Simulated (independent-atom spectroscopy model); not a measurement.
# X-ray reflectivity of NbN / GaN / LiF / Si

Calculated: specular X-ray reflectivity by Parratt recursion with Névot-Croce roughness and Henke factors; no beam divergence or background; θ is the grazing angle of incidence, not 2θ. Photon energy 17479.3 eV; layers from the top.

```tsv
layer	density (g/cm³)	thickness (nm)	roughness of its top (nm)
NbN	7.95	13.1	0.58
GaN	5.79	10.4	0.33
LiF	2.63	4.87	0.16
Si	2.33	substrate	0.74
```

```
θ (°)  log₁₀ R
 0.07    -0.01
 0.09    -0.01
 0.11    -0.01
 0.13    -0.02
 0.15    -0.03
 0.17    -0.14
 0.19    -0.66
 0.21    -0.89
 0.23    -1.78
 0.25    -1.76
 0.27    -1.43
 0.29    -1.72
 0.31    -2.42
 0.33    -2.30
 0.35    -2.29
 0.37    -2.93
 0.39    -2.94
 0.41    -2.41
 0.43    -2.44
 0.45    -2.94
 0.47    -4.00
 0.49    -3.20
 0.51    -3.14
 0.53    -3.66
 0.55    -3.76
 0.57    -3.23
 0.59    -3.20
 0.61    -3.62
 0.63    -6.03
 0.65    -3.94
 0.67    -3.68
 0.69    -3.97
 0.71    -4.82
 0.73    -4.16
 0.75    -3.89
 0.77    -4.12
 0.79    -5.07
 0.81    -4.59
 0.83    -4.15
 0.85    -4.23
```

The reflectivity stays below one half from 0.19° on. Away from its ends the grid shows 8 minima deeper than 0.02 in log₁₀ R, and log₁₀ R is -4.2 at 0.85°. Above the critical angle this step would barely resolve the fastest fringes.
